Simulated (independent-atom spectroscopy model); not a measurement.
**Na₃SbTe₃: calculated X-ray and electron spectroscopy data**

Density 4.202 g/cm³ (from a DFT-relaxed cell); formula mass 574 g/mol; mass fractions Na 12.0 %, Sb 21.2 %, Te 66.7 %.

**Photoelectron survey.** Simulated survey. Each area is atoms × Dirac-Hartree-Slater cross section × dipole angular factor (unpolarised light) × TPP-2M mean free path, with flat transmission and tabulated elemental binding energies, so there are no chemical shifts. The TPP-2M gap parameter is set to 0, which shortens the paths if the solid is an insulator. At this photon energy non-dipole terms are ignored and TPP-2M is extrapolated. Listed are full shells bound by more than 14 eV, with kinetic energy above 150 eV and area above 1 % of the strongest (a doublet is listed only if both partners pass the cuts on binding and kinetic energy, and then whole if its stronger partner passes 1 %); Auger lines and the 2s levels of N, O and F are left out, and shallow levels are bands in real solids.

Conditions: photon energy 5414.7 eV, 54.7° between source and analyser.

```csv
binding energy (eV),assignment,relative intensity
40.4,Te 4d5/2,3.3
41.9,Te 4d3/2,2.4
63.5,Na 2s,1.1
95.6,Sb 4p,4.5
103.3,Te 4p,14.8
153.2,Sb 4s,1.9
169.4,Te 4s,6.2
528.2,Sb 3d5/2,6.1
537.5,Sb 3d3/2,4.3
573.0,Te 3d5/2,20.5
583.4,Te 3d3/2,14.7
766.4,Sb 3p3/2,14.2
812.7,Sb 3p1/2,7.8
820.8,Te 3p3/2,45.5
870.8,Te 3p1/2,25.0
940.0,Sb 3s,7.9
1006.0,Te 3s,24.7
1070.8,Na 1s,16.0
4132.0,Sb 2p3/2,35.5
4341.0,Te 2p3/2,100.0
4380.0,Sb 2p1/2,16.8
4612.0,Te 2p1/2,44.7
4698.0,Sb 2s,8.2
4939.0,Te 2s,18.7
```

**X-ray fluorescence.** Simulated primary fluorescence of a thick homogeneous sample (Sherman equation, xraylib cascade cross sections); no secondary enhancement or detector response. Only a fixed set of main lines is modelled (Kα, Kβ; from Sc Lℓ, Lη, Lα, Lβ1-4,6,15, Lγ1-3; from Gd Mα and Mβ, which are rough), and Siegbahn partners within 80 eV are merged at their weighted mean. Lines under 1 keV or 0.3 % are left out.

Conditions: 8.048 keV photons, incidence 45°, take-off 45° from the surface.

| energy (keV) | assignment | relative intensity | depth (μm) |
| --- | --- | --- | --- |
| 3.188 | Sb Lℓ | 0.95 | 2.1 |
| 3.335 | Te Lℓ | 3.1 | 2.3 |
| 3.437 | Sb Lη | 0.44 | 2.4 |
| 3.604 | Sb Lα1,2 | 31.3 | 2.6 |
| 3.606 | Te Lη | 1.4 | 2.6 |
| 3.768 | Te Lα1,2 | 100.0 | 2.8 |
| 3.844 | Sb Lβ1 | 18.2 | 2.9 |
| 3.915 | Sb Lβ3,4 | 7.2 | 3.0 |
| 4.029 | Te Lβ1 | 60.2 | 3.1 |
| 4.101 | Sb Lβ2,15 | 4.8 | 3.2 |
| 4.101 | Te Lβ3,4 | 24.5 | 3.2 |
| 4.173 | Te Lβ6 | 0.75 | 2.6 |
| 4.302 | Te Lβ2,15 | 13.1 | 2.7 |
| 4.349 | Sb Lγ1 | 1.4 | 1.8 |
| 4.572 | Te Lγ1 | 4.8 | 1.8 |
| 4.600 | Sb Lγ2,3 | 0.90 | 1.8 |
| 4.829 | Te Lγ2,3 | 2.7 | 1.6 |

The depth is the 1/e sampling depth of each line in this geometry.

**Electron-excited X-ray lines.** Calculated thin-foil intensities (RBEB ionisation, xraylib yields and rates) for an ideal detector. Only a fixed set of main lines is modelled (Kα, Kβ; from Sc Lℓ, Lη, Lα, Lβ1-4,6,15, Lγ1-3; from Gd Mα and Mβ, which are rough), and Siegbahn partners within 80 eV are merged at their weighted mean. Lines under 0.5 % are left out.

Conditions: 100 keV beam, spectrum up to 10 keV.

| energy (keV) | assignment | relative intensity |
| --- | --- | --- |
| 1.041 | Na Kα1,2 | 82.7 |
| 3.188 | Sb Lℓ | 1.5 |
| 3.335 | Te Lℓ | 3.8 |
| 3.604 | Sb Lα1,2 | 38.7 |
| 3.606 | Te Lη | 1.3 |
| 3.768 | Te Lα1,2 | 100.0 |
| 3.844 | Sb Lβ1 | 16.9 |
| 3.915 | Sb Lβ3,4 | 6.4 |
| 4.029 | Te Lβ1 | 44.9 |
| 4.101 | Sb Lβ2,15 | 4.9 |
| 4.101 | Te Lβ3,4 | 18.3 |
| 4.173 | Te Lβ6 | 0.79 |
| 4.302 | Te Lβ2,15 | 13.3 |
| 4.349 | Sb Lγ1 | 2.2 |
| 4.572 | Te Lγ1 | 6.1 |
| 4.600 | Sb Lγ2,3 | 1.3 |
| 4.829 | Te Lγ2,3 | 3.8 |

**X-ray optical constants.** With n = 1 − δ + iβ, δ and β are computed by summing Henke factors over the formula unit; they are rough near edges. The attenuation length counts photoabsorption alone, and no critical angle is given where β exceeds 0.3 δ.

| hν (eV) | δ | β | attenuation length (μm) | critical angle (°) |
| --- | --- | --- | --- | --- |
| 91.84 | 2.467e-02 | 5.078e-02 | 0.0212 | – |
| 251 | 4.600e-03 | 1.531e-03 | 0.257 | – |
| 392.4 | 1.860e-03 | 6.274e-04 | 0.401 | – |
| 1486.7 | 2.957e-04 | 9.967e-05 | 0.666 | – |
| 2293.2 | 1.282e-04 | 2.257e-05 | 1.91 | 0.917 |
| 6403.8 | 1.746e-05 | 2.835e-06 | 5.43 | 0.339 |
| 15300 | 3.107e-06 | 1.124e-07 | 57.4 | 0.143 |
| 17479.3 | 2.372e-06 | 6.798e-08 | 83.0 | 0.125 |

The total electron density is 1.06 per Å³.
